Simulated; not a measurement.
According to plane-wave PAW PBE, YNi2P2 in the tetragonal phase (I4/mmm; P on 4e, Ni on 4d, Y on 2a) relaxes to a = 3.879 Å, c = 9.412 Å. Against the elements it lies at -1.04 eV/atom, with no fitted shifts.

Electronic character: metallic (no gap). The magnetic state found is non-magnetic (starting moments vanished).

The bulk modulus is 144 GPa.

The workflow started from an entry of the Crystallography Open Database (COD). Its standing as an ambient phase is unchecked. Symmetry was held in the PBE relaxation; its stability against distortions is not shown here. The workflow began spin-polarised and lost its moments. The references are the lowest solids computed at this level, not always the standard phases. Spin–orbit coupling is left out wherever it is not named.

Potentials: the later of the program's two PAW sets.
